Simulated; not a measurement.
A starting guess for InSb:

```yaml
crystal:
  lattice:
    - [0.00000, 3.29281, 3.29281]
    - [3.29281, 0.00000, 3.29281]
    - [3.29281, 3.29281, 0.00000]
  atoms:
    - { symbol: Sb, position: [0.75000, 0.75000, 0.75000] }
    - { symbol: In, position: [0.00000, 0.00000, 0.00000] }
```

Problem. What pressure does the unnamed program at the PBEsol level (PAW) find here?

Solution. -1.2 GPa.

Problem. Cell and atoms are relaxed under the start's symmetry. What changes?

Solution. The volume shrinks by 2.8 % and the energy changes by -4 meV/atom; space group F-43m. Structure at the end of this first relaxation, on a coarse k-mesh:
```yaml
crystal:
  lattice:
    - [0.00000, 3.26199, 3.26199]
    - [3.26199, 0.00000, 3.26199]
    - [3.26199, 3.26199, 0.00000]
  atoms:
    - { symbol: Sb, position: [0.75000, 0.75000, 0.75000] }
    - { symbol: In, position: [0.00000, 0.00000, 0.00000] }
```

The cell was relaxed with PBEsol (later HSE06) under the symmetry of its start. Scalar-relativistic: spin–orbit coupling is off unless named, which matters more the heavier the elements.

Potentials: the later of the program's two PAW sets.
